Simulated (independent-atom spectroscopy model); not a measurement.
## X-ray reflectivity of Nb / Al₂O₃ / InP

Calculated: specular X-ray reflectivity by Parratt recursion with Névot-Croce roughness and Henke factors; no beam divergence or background; θ is the grazing angle of incidence, not 2θ. Photon energy 6930.3 eV; layers from the top.

```tsv
layer	density (g/cm³)	thickness (nm)	roughness of its top (nm)
Nb	8.46	16.7	0.53
Al₂O₃	3.51	20.2	0.77
InP	4.81	substrate	0.38
```

```csv
θ (°),log₁₀ R
0.08,-0.01
0.11,-0.02
0.14,-0.02
0.17,-0.03
0.2,-0.03
0.23,-0.04
0.26,-0.05
0.29,-0.06
0.32,-0.07
0.35,-0.09
0.38,-0.11
0.41,-0.14
0.44,-0.21
0.47,-0.33
0.5,-0.59
0.53,-1.15
0.56,-1.50
0.59,-1.33
0.62,-1.29
0.65,-1.31
0.68,-1.41
0.71,-1.70
0.74,-2.22
0.77,-2.47
0.8,-2.23
0.83,-2.14
0.86,-2.10
0.89,-2.07
0.92,-2.10
0.95,-2.29
0.98,-2.67
1.01,-3.06
1.04,-3.00
1.07,-2.90
1.1,-2.86
1.13,-2.76
1.16,-2.67
1.19,-2.70
1.22,-2.90
1.25,-3.23
1.28,-3.47
1.31,-3.48
1.34,-3.52
1.37,-3.53
1.4,-3.36
1.43,-3.21
1.46,-3.22
1.49,-3.39
1.52,-3.65
1.55,-3.79
1.58,-3.85
1.61,-4.01
1.64,-4.15
1.67,-3.96
1.7,-3.76
1.73,-3.73
1.76,-3.87
1.79,-4.06
1.82,-4.12
1.85,-4.16
```

The reflectivity stays below one half from 0.47° on. Away from its ends the grid shows 5 minima deeper than 0.02 in log₁₀ R, and log₁₀ R is -4.2 at 1.85°.
